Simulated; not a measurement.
**The Y–W–F system**

The calculation used DFT PBE, scalar-relativistic, plane waves, PAW. All cells share a 420 eV cutoff and Γ-centred k meshes spaced at most about 0.3 Å⁻¹ (about 0.25 or finer for metals, 2π included). Spin is collinear in cells that carry moments; the others ran without spin or lost their moments.

The zero of energy is the elements' standard structures at the same level (F₂ as a molecule); no fitted shifts are applied.

These are static total energies at zero pressure. Weakly bound directions are ill-defined at this level, which has no dispersion term (WF2 P-3m1, WF4 P-1, WF5 P-1, WF6 Pnma). These runs have no spin–orbit coupling, which can matter for W. Kohn–Sham gaps at this level usually fall short of measured ones. In Y3F2 R-3m, Y4F3 P-42m, W2F3 P6/mmm, YF2 P-3m1 an odd number of electrons in the primitive cell allows no gap without spin; a larger cell or a magnetic state could open one. A magnetic state wasn't ruled out in cells without spin, among them W3F Pm-3n, Y3F2 R-3m, W3F2 R-3c, Y4F3 P-42m, WF Cmcm and others. Another magnetic order may lie lower.

Database cells and invented structures were relaxed alike (other known phases may be missing); the table has the lowest at each composition (cells that fell apart into unbonded atoms are left out).

```csv
phase,lowest structure,reached from,V (Å³/atom),ΔE_f (eV/atom),above hull (eV/atom),gap on mesh (eV),sum of site moments (μB/atom)
Y3W,Pm-3m (No. 221),Cu3Au (L1_2) type (Pm-3m),25.8,0.510,0.510,0.00,-
Y2W,Pnnm (No. 58),anti-CaCl2 type (Pnnm),28.0,0.786,0.786,0.00,-
YW,P2/m (No. 10),"a relaxed cell, shaken at random and relaxed again",21.9,0.709,0.709,0.00,-
YW2,P4/mmm (No. 123),random cell,26.0,1.768,1.768,0.00,-
YW3,Fm-3m (No. 225),BiF3 (D0_3) type (Fm-3m),18.0,0.526,0.526,0.00,-
Y3F,P4/mmm (No. 123),Cu3Pd type (P4/mmm),27.4,-0.416,0.956,0.00,-
W3F,Pm-3n (No. 223),A15 type (Pm-3n),15.1,0.777,1.571,0.00,-
Y2F,P4/nmm (No. 129),ThAs2 type (P4/nmm),23.0,-1.489,0.339,0.00,-
Y3F2,R-3m (No. 166),anti-tetradymite type (R-3m),20.6,-1.725,0.469,0.00,-
W3F2,R-3c (No. 167),anti-corundum type (R-3c),14.6,0.191,1.462,0.00,-
Y4F3,P-42m (No. 111),Ti4H3 type (P-42m),22.3,-2.176,0.175,0.00,-
YF,P4/nmm (No. 129),ordered vacancies on the anion sites of fluorite,19.8,-2.587,0.156,0.00,-
WF,Cmcm (No. 63),random cell with space group Cmcm,13.2,-0.774,0.815,0.00,-
Y2F3,Pn-3m (No. 224),Mg3P2 type (Pn-3m),16.7,-3.026,0.265,0.00,-
W2F3,P6/mmm (No. 191),"A-type sesquioxide type (P-3m1), changed on relaxing",14.4,-0.917,0.990,0.00,-
YF2,P-3m1 (No. 164),"a relaxed cell, shaken at random and relaxed again",16.8,-3.430,0.227,0.00,-
WF2,P-3m1 (No. 164),a known structure type,14.2,-1.215,0.903,0.00,-
YF3,Pnma (No. 62),a cell as deposited in COD,12.9,-4.114,0.000,7.62,-
WF3,P6_3/mmc (No. 194),anti-Na3As type (P6_3/mmc),11.6,-1.338,1.045,0.00,0.39
YF4,Im-3m (No. 229),"SiF4 type (I-43m), changed on relaxing",14.6,-3.141,0.150,0.00,0.20
WF4,P-1 (No. 2),"a relaxed cell, shaken at random and relaxed again",16.8,-2.342,0.200,1.35,-
WF5,P-1 (No. 2),a cell proposed by chemical analogy,18.7,-2.564,0.084,1.16,-
WF6,Pnma (No. 62),a Materials Project cell,19.6,-2.724,0.000,5.17,-
YWF3,Pm-3m (No. 221),NaWO3 type (Pm-3m),15.9,-0.847,2.444,0.00,-
```

On the hull of the phases computed: YF3, WF6. The deepest is YF3 at -4.114 eV/atom.

WF5 in this cell would release 84 meV/atom by parting into 2.8 % W + 97.2 % WF6 (shares of atoms). YF4 in this cell would release 150 meV/atom by parting into 20.0 % F₂ gas + 80.0 % YF3 (shares of atoms). YF in this cell would release 156 meV/atom by parting into 33.3 % Y + 66.7 % YF3 (shares of atoms). Some types were kept out of the candidates beforehand, so the set may lack a known form.
